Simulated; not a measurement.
Input file for the program:

Input:
```yaml
crystal:
  lattice:
    - [3.0156783688, 0.0, 0.0]
    - [-1.5078391844, 2.611654077, 0.0]
    - [0.0, 0.0, 2.6434124735]
  atoms:
    - { symbol: Ir, position: [0.0, 0.0, 0.0] }
    - { symbol: C, position: [0.3333333333, 0.6666666667, 0.5] }
kpoints:
  mp_grid: { grid: [11, 11, 11] }
  band_path:
    path:
      - [[0.0, 0.0, 0.0], [0.5, 0.0, 0.0], [0.3333333333, 0.3333333333, 0.0], [0.0, 0.0, 0.0], [0.0, 0.0, 0.5], [0.5, 0.0, 0.5], [0.3333333333, 0.3333333333, 0.5], [0.0, 0.0, 0.5]]  # Γ-M-K-Γ-A-L-H-A
      - [[0.5, 0.0, 0.5], [0.5, 0.0, 0.0]]  # L-M
      - [[0.3333333333, 0.3333333333, 0.5], [0.3333333333, 0.3333333333, 0.0]]  # H-K
    npoints: 8
basis: { ecutwfc: 600, xc_grid: 2 }
hamiltonian:
  xc: pbesol
  pseudopotentials: { paw: { folder: ./paw }, kind: paw_fr }
magnetization: { noncollinear: true, spin_orbit: true }
scf:
  n_extra_bands: 13
  convergence: { dr2_threshold: 0.0000000001 }
  occupations: { method: gaussian, width: 0.05 }
output: { eigenvalues: true }
```

Output (shortened):

```
Pseudopotentials: kind: paw_fr
Pseudopotential: Ir, paw, valence charge 17
Pseudopotential: C, paw, valence charge 4
Functional definition: PBEsol
non-collinear run that drives no moment, with spin-orbit …
Crystal: 2 atoms, lattice volume = 20.819 Å³
Basis set: ecut = 600 eV, 659 PW (Γ), exchange–correlation on 50×50×48 points (8 copies of the dense FFT grid, shifted against one another)
Bands: 34, of which v1, the nominal top of the filled ones, is band 21 counted from 1 (20 counted from 0)
Symmetry: 12 space group operations + 12 with time reversal
k-points: 96 of 1331 (time reversal used)
Projection manifold: j_resolved (fully-relativistic pseudo-atomic orbitals)
PAW frozen core: Ir, regenerated for the run's functional, and the local potential with it
PAW frozen core: C, regenerated for the run's functional, and the local potential with it
Initial density: superposition of atomic densities (chi_scale 0.1, normalization cell, long waves kept (reshape's long-wave potential 0.00 eV rms))
Initial wavefunctions: pseudopotential atomic-orbital guess
Eigensolver: davidson
Functional: x = pbesol(κ = 0.804, μ = 0.12345679012345678), c = pbesol(β = 0.046)
SCF iter   1: F=—  HF=-12076.321225 eV  |F-HF|=—  |Δ(HF+E_count)|=         —  Δρ=6.65e-2  dr2=1.02e0  dr2_m=0.00e0 (ungated)  ethr=3.10e-3  |M|=0.00e0 ∫|m|=0.00e0 μB  |m|>n=0.0e0 m-floor=0.0e0 τ_xc=0.0e0  β_m=0.30  ⟨swp⟩=6.2  Hψ=15815  notcnv=0  defer=106
all-band conjugate gradients solve this SCF's bands
preconditioner: auto → none
SCF iter   2: F=—  HF=-12076.167148 eV  |F-HF|=—  |Δ(HF+E_count)|=   1.54e-1  Δρ=3.89e-2  dr2=2.79e-1  dr2_m=0.00e0 (ungated)  ethr=3.10e-3  |M|=0.00e0 ∫|m|=0.00e0 μB  |m|>n=0.0e0 m-floor=0.0e0 τ_xc=0.0e0  β_m=0.47  ⟨swp⟩=2.0  Hψ=4568  notcnv=0  defer=605
SCF iter   3: F=—  HF=-12076.106342 eV  |F-HF|=—  |Δ(HF+E_count)|=   6.08e-2  Δρ=1.11e-2  dr2=1.40e-2  dr2_m=0.00e0 (ungated)  ethr=1.33e-3  |M|=0.00e0 ∫|m|=0.00e0 μB  |m|>n=0.0e0 m-floor=0.0e0 τ_xc=0.0e0  β_m=0.57  ⟨swp⟩=2.5  Hψ=3908  notcnv=0  defer=656
SCF iter   4: F=—  HF=-12076.103635 eV  |F-HF|=—  |Δ(HF+E_count)|=   2.71e-3  Δρ=1.39e-3  dr2=1.44e-4  dr2_m=0.00e0 (ungated)  ethr=6.65e-5  |M|=0.00e0 ∫|m|=0.00e0 μB  |m|>n=0.0e0 m-floor=0.0e0 τ_xc=0.0e0  β_m=0.63  ⟨swp⟩=2.8  Hψ=4397  notcnv=0  defer=656
SCF iter   5: F=—  HF=-12076.103741 eV  |F-HF|=—  |Δ(HF+E_count)|=   1.05e-4  Δρ=3.40e-4  dr2=1.96e-5  dr2_m=0.00e0 (ungated)  ethr=6.86e-7  |M|=0.00e0 ∫|m|=0.00e0 μB  |m|>n=0.0e0 m-floor=0.0e0 τ_xc=0.0e0  β_m=0.70  ⟨swp⟩=1.4  Hψ=3022  notcnv=0  defer=656
SCF iter   6: F=—  HF=-12076.103748 eV  |F-HF|=—  |Δ(HF+E_count)|=   7.72e-6  Δρ=1.94e-5  dr2=2.81e-8  dr2_m=0.00e0 (ungated)  ethr=9.32e-8  |M|=0.00e0 ∫|m|=0.00e0 μB  |m|>n=0.0e0 m-floor=0.0e0 τ_xc=0.0e0  β_m=0.78  ⟨swp⟩=2.5  Hψ=4412  notcnv=0  defer=656
SCF iter   7: F=—  HF=-12076.103744 eV  |F-HF|=—  |Δ(HF+E_count)|=   4.71e-6  Δρ=6.70e-6  dr2=9.53e-9  dr2_m=0.00e0 (ungated)  ethr=1.34e-10  |M|=0.00e0 ∫|m|=0.00e0 μB  |m|>n=0.0e0 m-floor=0.0e0 τ_xc=0.0e0  β_m=0.70  ⟨swp⟩=2.0  Hψ=4702  notcnv=0  defer=656
SCF iter   8: F=—  HF=-12076.103744 eV  |F-HF|=—  |Δ(HF+E_count)|=   2.31e-9  Δρ=9.89e-7  dr2=1.46e-10  dr2_m=0.00e0 (ungated)  ethr=4.54e-11  |M|=0.00e0 ∫|m|=0.00e0 μB  |m|>n=0.0e0 m-floor=0.0e0 τ_xc=0.0e0  β_m=0.77  ⟨swp⟩=2.5  Hψ=4001  notcnv=0  defer=656
SCF iter   9: F=-12076.103744 eV  HF=-12076.103744 eV  |F-HF|=1.64e-11  |Δ(HF+E_count)|=  1.46e-11  Δρ=2.38e-7  dr2=1.45e-11  dr2_m=0.00e0 (ungated)  ethr=1.00e-12  |M|=0.00e0 ∫|m|=0.00e0 μB  |m|>n=0.0e0 m-floor=0.0e0 τ_xc=0.0e0  ⟨swp⟩=7.3  Hψ=11727  notcnv=0
SCF 1 converged in 9 iterations: F = -12076.103744 eV  dr2 = 1.45e-11
NSCF: frozen V_eff on 75 k-points
SCF converged after 9 iterations
Magnetization: |M| = 0.0000 μB,  M = (+0.0000, +0.0000, +0.0000) μB
Absolute magnetization: 0.0000 μB (∫|m|)
  site 0: m = (+0.0000, +0.0000, +0.0000) μB, |m| = 0.0000 μB  (R = 0.90 Å)
  site 1: m = (+0.0000, +0.0000, +0.0000) μB, |m| = 0.0000 μB  (R = 0.90 Å)
Free energy (F): -12076.103744 eV
Harris-Foulkes:  -12076.103744 eV  (|F-HF|=1.64e-11)
Internal energy: -12076.102364 eV  (E = F + TS)
E sigma→0 (E₀):  -12076.103054 eV
Entropy (-TS):   -0.001380 eV (-0.690 meV/atom)
Fermi energy:    21.822626 eV
--- Per-component energies (eV) ---
  E_band       = -116.779870
  E_kinetic    = 611.029228
  E_local      = -1366.861825  (includes V_loc(G=0)·N_el)
  E_nonlocal   = 224.573094
  E_hartree    = 506.610620
  E_xc         = -270.377789
  E_vxc        = -307.527903  (∫ρ·V_xc dr)
  E_paw        = -9254.270638  (= ΣΔE_a)
  E_vpaw       = -291.213864  (= ΣTr[D̂ρ^β])
  E_aug_tail   = 0.000059  (compensation charges beyond the density's cutoff)
  E_ewald      = -2527.096645
  E_core_change = 0.291531  (= ΣΔE_core)
  E_smearing   = -0.001380  (= −TS)
  E_closure    = 0.000000  (closes the sum)
  Σ components = -12076.103744   (vs F -12076.103744, Δ=0.00e0)
  [band-id]    e_kinetic+e_local+e_nonlocal+2·e_hartree+e_vxc+e_vpaw+e_augmentation_tail = -116.779969   (vs E_band -116.779870, Δ=-9.97e-5)
--- Band table (eV; the first three rows and the last of 96) ---
  k-point 0: bands = ["-71.5355", "-71.5355", "-38.3411", "-38.3411", "-24.7529", "-24.7529", "-24.6724", "-24.6724", "5.5659", "5.5659", "14.5436", "14.5436", "15.1150", "15.1150", "15.6593", "15.6593", "20.0798", "20.0798", "20.6218", "20.6218", "21.3466", "21.3466", "24.6184", "24.6184", "24.7798", "24.7798", "25.8295", "25.8295", "34.6599", "34.6599", "34.9003", "34.9003", "35.4409", "35.4409"]
  k-point 1: bands = ["-71.5329", "-71.5329", "-38.3483", "-38.3483", "-24.7919", "-24.7919", "-24.6664", "-24.6664", "5.7698", "5.7698", "14.6565", "14.6565", "15.1549", "15.2632", "15.7474", "15.7474", "19.6266", "19.6266", "19.9168", "20.3281", "20.9804", "20.9804", "24.6259", "24.9858", "24.9858", "25.0467", "26.0516", "26.0516", "34.7767", "34.7767", "35.4258", "35.4258", "35.6180", "35.7231"]
  k-point 2: bands = ["-71.5256", "-71.5256", "-38.3680", "-38.3680", "-24.8950", "-24.8950", "-24.6502", "-24.6502", "6.3564", "6.3564", "14.7657", "14.7657", "15.3488", "15.5963", "15.9706", "15.9706", "18.7344", "18.7344", "18.7903", "19.4140", "20.4005", "20.4005", "24.7068", "25.1251", "25.1251", "25.2497", "26.5579", "26.5579", "35.4028", "35.4028", "36.3932", "36.3932", "36.4771", "36.6115"]
  k-point 95: bands = ["-71.4913", "-71.4913", "-38.4720", "-38.4687", "-25.2399", "-25.2332", "-24.7966", "-24.7766", "9.1961", "9.2911", "12.4626", "12.6449", "13.9356", "14.0684", "17.6159", "17.8052", "17.9526", "18.6961", "21.1618", "21.3056", "23.1212", "23.3073", "23.6620", "24.2915", "26.7761", "27.3028", "27.9591", "28.1807", "28.7830", "29.5393", "33.2477", "33.3153", "34.6732", "34.8372"]
  band table: 34 of 34 bands, residual norms ≤ 1.0e-3 eV
```

Cost: very roughly 22 core-seconds on shared cores.

Space group P-6m2. The start of the workflow was typed in or built on a structure type; neither database checked (COD, Materials Project) lists it. Whether it is the stable phase at ambient conditions was not checked. The cell was relaxed with PBEsol under the symmetry of its start. At this level the phase is dynamically unstable (imaginary phonons). No spin polarisation was allowed. Its formation energy is positive at this level, so the cell may be metastable or incomplete.

Potentials: the earlier of the program's two PAW sets. The files were generated under PBE; for other functionals the program regenerates the frozen cores, and for LDA and PBEsol the local potential too.

The program is a plane-wave DFT code.
